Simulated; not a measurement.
# LuTh

Method: LDA, scalar-relativistic; no spin polarisation; PAW, 420 eV, Γ-centred 10×10×10 mesh, 0.05 eV Gaussian smearing. The datasets are the program's generated set soft_2.

```xyz
2
Lattice="1.7381 1.0035 5.5235 -1.7381 1.0035 5.5235 0.0000 -2.0070 5.5235" Properties=species:S:1:pos:R:3 pbc="T T T"
Lu    0.0000    0.0000    0.0000
Th    0.0000    0.0000    8.2853
```

The chain of runs began from a structure of the Materials Project database, expanded in volume; all values here are this work's own. Such entries can be computed or ordered models and not known phases.

At this volume the pressure is -2.2 GPa, so the search was stopped short, and this level's equilibrium lies at a smaller volume.

The cell has space group R-3m (read at 0.01 Å). In it the stress is -2.18, -2.18, -2.23, 0.00, 0.00, 0.00 GPa and the largest force component 0.000 eV/Å. Each change below starts from this cell, without further relaxation. Stress is in GPa, positive in compression, in the order xx, yy, zz, yz, xz, xy; energies are counted from the cell above and are free energies with the smearing's entropy, which match forces and stress in a metal.

What happens when atom 2 (Th) is moved by 0.02 Å along z?

The energy changes by 0.5 meV per cell, and the force on it along the shift is -0.053 eV/Å (−F/u = 2.66 eV/Å²). Stress: -2.17, -2.17, -2.21, 0.00, 0.00, 0.00.
| atom | Fx (eV/Å) | Fy | Fz |
| --- | --- | --- | --- |
| Lu1 | 0.000 | 0.000 | 0.053 |
| Th2 | 0.000 | 0.000 | -0.053 |

Scalar-relativistic only: spin–orbit splittings of the heavy atoms' levels are missing.

Run times: of two timed runs behind this (LDA single point; inputs of 2 atoms), the shorter needed 8.5 s of wall time and the longer 20 s, on 4 threads (processor not recorded). Launch command: `dft run input.yaml --threads 4 --pin off --max-ram 4096MiB --backend cpu --events-out ev --progress --plain --runs-dir out`. The program was a development build.
